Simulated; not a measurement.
Polymorphs of IrW, each relaxed with plane-wave PAW PBE:

A: Pmma
a = 4.480 Å, b = 2.785 Å, c = 4.857 Å, α = β = γ = 90.00°

| atom | site | symmetry | x | y | z |
|---|---|---|---|---|---|
| Ir | 2f | mm2 | 0.2500 | 0.5000 | 0.3233 |
| W | 2e | mm2 | 0.7500 | 0.0000 | 0.1725 |

B: CsCl type (Pm-3m)
a = b = c = 3.153 Å, α = β = γ = 90.00°

```tsv
atom	site	symmetry	x	y	z
Ir	1a	m-3m	0.0000	0.0000	0.0000
W	1b	m-3m	0.5000	0.5000	0.5000
```

Question: Put the candidates in order of energy per atom at 0 K, lowest first, for PBE.

Answer: A (+0 meV/atom), B (+696 meV/atom)

Typed or built starts, not in the databases checked: B. Standing as an ambient phase not checked: A. All cells were relaxed under the symmetry of their starts (and spin orders); stability against distortions was not tested throughout. Rows with no word on spin ran without spin polarisation. Spin–orbit coupling is left out wherever it is not named.

Energies hold the estimated change up to a 700 eV cutoff; steps of a few meV lie near the error of the meshes.

Potentials: the later of the program's two PAW sets.
